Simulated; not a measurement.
An input:

Input:
```yaml
crystal:
  lattice:
    - [0.0, 3.28799, 3.28799]
    - [3.28799, 0.0, 3.28799]
    - [3.28799, 3.28799, 0.0]
  atoms:
    - { symbol: In, position: [0.75, 0.75, 0.75] }
    - { symbol: In, position: [0.25, 0.25, 0.25] }
    - { symbol: Au, position: [0.0, 0.0, 0.0] }
kpoints:
  mp_grid: { grid: [11, 11, 11] }
hamiltonian:
  xc: r2scan
  pseudopotentials: { paw: { folder: ./paw }, kind: paw }
scf:
  occupations: { method: gaussian, width: 0.1 }
relax:
  f_tol: 0.01
  max_steps: 60
  cell: { stress_tol: 0.008 }
output: { eigenvalues: true }
```

### Question
How many symmetry operations and irreducible k-points will the run report?

### Answer
48 operations, 56 of 1331 k-points.

### Question
With a cutoff of 500 eV, how many plane waves at Γ?

### Answer
1807.

It took about 40 core-seconds (a rough figure) on shared server cores.

Space group Fm-3m (fluorite or antifluorite type). The first step of the workflow began from a Materials Project structure, measured or hypothetical; the Crystallography Open Database files this formula in space group No. 225, but the cells were not matched. Its standing as an ambient phase is unchecked. The r²SCAN relaxation kept the symmetry of its start; its stability against distortions is not shown here. Spin–orbit coupling is left out wherever it is not named.

Potentials: the earlier of the program's two PAW sets. The files were generated under PBE; for other functionals the program regenerates the frozen cores, and for LDA and PBEsol the local potential too.

The program is a plane-wave DFT code.
